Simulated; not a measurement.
SnPt in space group P6/mmm (No. 191; Pt on 3f, Sn on 1a, Sn on 2d) at seven volumes, the unnamed program at the PBEsol level (PAW), shape and atoms relaxed at each. One row is withheld.

```csv
V (Å³/atom),P (GPa)
18.787,16.02
19.407,?
20.026,4.33
20.645,0.00
21.265,-3.55
21.884,-6.46
22.503,-8.83
```

Problem. Fit the shown pressures and predict the withheld one.

Solution. Third-order Birch–Murnaghan: P = (3/2)B₀(x^(7/2) − x^(5/2))[1 + (3/4)(B′ − 4)(x − 1)] with x = (V₀/V)^(2/3). Least squares on the six rows gives V₀ = 20.645 Å³/atom, B₀ = 130.5 GPa, B′ = 5.60. At V = 19.407, x = 1.0421 and P = 9.59 GPa. The run itself gave 9.60 GPa.

The cell is a constructed one: a structure type filled with these elements; neither database checked (COD, Materials Project) lists it. COD files the formula under space group No. 194. Whether it is the stable phase at ambient conditions was not checked. The PBEsol relaxation kept the symmetry of its start; whether a distortion lowers the energy is not shown. The run is not spin-polarised. Scalar-relativistic: spin–orbit coupling is off unless named, which matters more the heavier the elements.

Potentials: the earlier of the program's two PAW sets. The files were generated under PBE; for other functionals the program regenerates the frozen cores, and for LDA and PBEsol the local potential too.
